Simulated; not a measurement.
Question: LaNbO₄ in space group I4_1/a (No. 88; La on 4a, Nb on 4b, O on 16f) is relaxed with PBEsol in a plane-wave PAW code. What lattice parameters of the conventional cell result?

Answer: a = 5.370 Å, c = 11.498 Å.

Question: Give the free coordinates with the occupied sites.

Answer: In one choice of origin and axes:

```tsv
atom	site	symmetry	x	y	z
La	4a	-4..	0.0000	0.0000	0.0000
Nb	4b	-4..	0.0000	0.0000	0.5000
O	16f	1	0.2569	0.1641	0.1629
```

Question: Is it a metal or does it have a gap at this level?

Answer: A gap of 4.14 eV, indirect.

The workflow started from a Materials Project entry (that database holds measured and hypothetical structures alike); the Crystallography Open Database files this formula in space group No. 88, but the cells were not matched. Whether it is the stable phase at ambient conditions was not checked. Symmetry was held in the PBEsol relaxation. At this level the phase is mechanically unstable. The run is not spin-polarised. Scalar-relativistic: spin–orbit coupling is off unless named, which matters more the heavier the elements.

Potentials: the later of the program's two PAW sets.
